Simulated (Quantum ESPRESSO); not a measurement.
Field gradients of BaSrO$_{2}$ from PBE PAW (JTH datasets; density from pw.x of a modified build of Quantum ESPRESSO, gradients reconstructed from it by a script). The input of pw.x:

```
&CONTROL
  calculation = 'scf'
  prefix = 'x'
  pseudo_dir = './pseudo'
  outdir = './out'
  tprnfor = .true.
/
&SYSTEM
  ibrav = 0
  nat = 4
  ntyp = 3
  ecutwfc = 45
  ecutrho = 180
  occupations = 'fixed'
  nbnd = 20
/
&ELECTRONS
  conv_thr = 1e-11
/
ATOMIC_SPECIES
Ba 137.327 Ba.GGA_PBE-JTH.UPF
Sr 87.620 Sr.GGA_PBE-JTH.UPF
O 15.999 O.GGA_PBE-JTH.UPF
CELL_PARAMETERS angstrom
    1.891474278894     1.092043184085     6.382126740000
   -1.891474278894     1.092043184085     6.382126740000
   -0.000000000000    -2.184086368169     6.382126740000
ATOMIC_POSITIONS crystal
Ba     0.000000000000     0.000000000000     0.000000000000
Sr     0.500000000000     0.500000000000     0.500000000000
O      0.755332575300     0.755332575300     0.755332575300
O      0.244667424700     0.244667424700     0.244667424700
K_POINTS automatic
7 7 7 0 0 0
```
The cell was made here from a computed Materials Project entry: strained by +2 % along the unique axis and by -1 % across it, atoms relaxed (PBE without dispersion, pw.x of Quantum ESPRESSO, symmetry kept). The parent is BaSrO2 in R-3m; whether this form has been observed was not checked. Stability against distortions was not tested.

Vzz is the sum of three terms, each taken along its main axis: the smooth valence density, the ions (nucleus and frozen core) with the augmentation charges of all other spheres, and the all-electron minus smooth density in the atom's own sphere. The split hangs on the datasets.  Cores are frozen. Ba, Sr had no test against all-electron runs. Spin–orbit coupling is left out, a limit on Ba.

```
site         smooth valence density  ions and other spheres  own sphere  Vzz (a.u.)
-----------  ----------------------  ----------------------  ----------  ----------
Ba (atom 1)                  -0.006                  -0.006  (withheld)  (withheld)
Sr (atom 2)                   0.001                   0.002  (withheld)  (withheld)
```

**Question.** What belongs in the gaps?

**Answer.** 
- Ba (atom 1), own sphere: -0.925
- Ba (atom 1), Vzz (a.u.): -0.937
- Sr (atom 2), own sphere: 0.133
- Sr (atom 2), Vzz (a.u.): 0.135
